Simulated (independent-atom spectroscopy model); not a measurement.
# Electron backscattering and penetration of CaVF₄

Material: CaVF₄, density 3.43 g/cm³ (from a DFT-relaxed cell). Monte Carlo simulation with 6000 electron tracks, free-atom Dirac elastic cross sections and the Joy-Luo stopping power; no straggling, secondaries or channelling.

Input settings:

```yaml
task: "sem"
elements: ["Ca", "V", "F"]
counts: [1, 1, 4]
density: 3.43   # g/cm^3
beam_energy: [10, 15, 30]   # keV
tilt: 70   # deg
```

Beam tilt 70° from the normal.

```csv
beam (keV),backscatter coefficient,mean exit energy / beam energy,depth holding 99 % of tracks (nm),median deposition depth (nm),radius holding 90 % of exits (nm)
10,0.49,0.77,670,170,480
15,0.52,0.77,1400,340,980
30,0.51,0.77,4500,1100,3200
```

Run: 1.2 s of CPU time on 1 thread of Intel(R) Xeon(R) Processor @ 2.60GHz (shared host), peak memory 0.87 GiB.
